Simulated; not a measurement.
SrCl2:
```cif
data_Cl2Sr
_chemical_formula_sum 'Sr1 Cl2'
_space_group_name_H-M_alt 'P 1'
_space_group_IT_number 1
_cell_length_a 4.94615
_cell_length_b 4.94615
_cell_length_c 4.94615
_cell_angle_alpha 60.000
_cell_angle_beta 60.000
_cell_angle_gamma 60.000
loop_
_space_group_symop_operation_xyz
  'x, y, z'
loop_
_atom_site_label
_atom_site_type_symbol
_atom_site_fract_x
_atom_site_fract_y
_atom_site_fract_z
_atom_site_occupancy
Sr1 Sr 0.00000 0.00000 0.00000 1
Cl1 Cl 0.25000 0.25000 0.25000 1
Cl2 Cl 0.75000 0.75000 0.75000 1
```

Relaxed with r²SCAN.

Decompose the optical modes at the zone centre into irreducible representations, and say which are infrared and Raman allowed.

Point group m-3m: Γ_opt = T1u + T2g. Infrared: T1u. Raman: T2g.

Assign frequencies (DFPT, r²SCAN in a plane-wave PAW code; without the LO–TO term).

T1u 139, T2g 183 cm⁻¹.

Space group Fm-3m (fluorite). Symmetry was held in the r²SCAN relaxation; phonons on a q-mesh show no instability.

Potentials: the later of the program's two PAW sets.
